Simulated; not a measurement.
## LiTiCl$_{3}$ (P4/mmm), a sublattice moved along a line

The calculation used DFT PBE, scalar-relativistic, plane waves, PAW. Settings: plane waves to 420 eV, k-mesh 10×10×10 (Γ-centred), Gaussian smearing 0.15 eV. Collinear spins, started from moments 0.0, 1.6, 0.0, 0.0, 0.0 μB in atom order; the magnetic state may not be the lowest. Energies are free energies at this smearing, counted from the undisturbed cell; pressure is positive in compression.

Zero of the scan (relaxed at this level; it needn't be the usual structure):

```xyz
5
Lattice="5.0917 0.0000 0.0000 0.0000 5.0917 0.0000 0.0000 0.0000 4.8963" Properties=species:S:1:pos:R:3 pbc="T T T"
Li    2.5458    2.5458    2.4482
Ti    0.0000    0.0000    2.4482
Cl    0.0000    2.5458    2.4482
Cl    2.5458    0.0000    2.4482
Cl    0.0000    0.0000    0.0000
```

Every Cl atom is moved by x along the Cartesian unit vector (0.000, 1.000, 0.000); the cell and all other atoms stay fixed. The cell is metallic on the mesh throughout.

```csv
x (Å),ΔE (meV/cell)
-0.3000,303.1
-0.1500,61.6
0.0000,0.0
0.2250,152.0
```

Cost: 4 runs of about 13 core-minutes in all, on Arm Neoverse V2 (shared hosts).